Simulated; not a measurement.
# ThIrSi (BaPtSb-type structure)

Level of theory: DFT, PBEsol, scalar-relativistic, no spin polarisation; plane waves to 420 eV with PAW datasets, Γ-centred 8×8×8 mesh, 0.05 eV Gaussian smearing; PAW files: the program's generated set soft_2.

```cif
data_structure
_symmetry_space_group_name_H-M 'P 1'
_symmetry_Int_Tables_number 1
_cell_length_a 4.1943
_cell_length_b 4.1943
_cell_length_c 4.0041
_cell_angle_alpha 90.000
_cell_angle_beta 90.000
_cell_angle_gamma 120.000
_cell_volume 61.00
loop_
_atom_site_label
_atom_site_type_symbol
_atom_site_fract_x
_atom_site_fract_y
_atom_site_fract_z
_atom_site_occupancy
Th1 Th 0.00000 0.00000 0.00000 1
Ir1 Ir 0.66667 0.33333 0.50000 1
Si1 Si 0.33333 0.66667 0.50000 1
```

The structure was built from a prototype; whether the compound forms in it isn't claimed.

The cell is relaxed to zero pressure at this level.

Path: Γ–M–K–Γ–A–L–H–A | L–M | H–K, with Γ = (0.000, 0.000, 0.000), M = (0.500, 0.000, 0.000), K = (0.333, 0.333, 0.000), A = (0.000, 0.000, 0.500), L = (0.500, 0.000, 0.500), H = (0.333, 0.333, 0.500) in reciprocal vectors of the calculation's cell.

Task: Is it a metal or an insulator, and if it has a gap, where are the band edges on this path?

Result: A metal: bands cross the Fermi level.

Levels between -3 and 5 eV from the Fermi level at the path's named points:
| point | below E_F (eV) | above E_F (eV) |
| --- | --- | --- |
| Γ | -2.61 -2.61 -0.45 | 0.02 0.17 0.17 2.56 2.56 2.85 2.88 2.88 3.18 4.06 4.46 4.46 4.86 |
| M | -2.92 -2.75 -0.17 | 0.51 0.92 1.95 2.42 2.74 2.75 2.86 3.31 4.00 4.48 4.59 |
| K | -2.76 -2.04 -1.03 | 0.86 1.15 1.45 2.09 2.46 2.83 2.94 3.31 3.89 3.92 4.17 4.29 |
| A | -1.55 | 1.02 1.02 1.22 2.51 2.78 2.78 3.14 3.14 3.20 3.64 3.64 4.55 4.68 |
| L | -2.30 -2.04 -2.02 -1.36 -0.55 | 0.42 2.42 2.46 2.76 2.81 3.02 3.04 3.18 4.75 |
| H | -2.72 -1.88 -1.58 -0.71 -0.69 | 0.25 2.14 2.40 2.49 2.97 3.02 3.03 3.10 |

With 33 valence electrons in the calculation's cell and no magnetic order, the bands, two electrons each, can't all be full or empty: band theory demands a metal. (Only strong correlation, outside this picture, could make a Mott insulator of it.)

It took roughly 60 core-seconds on a shared host.

Scalar-relativistic only: spin–orbit splittings of the heavy atoms' levels are missing. Spin polarisation wasn't tried.
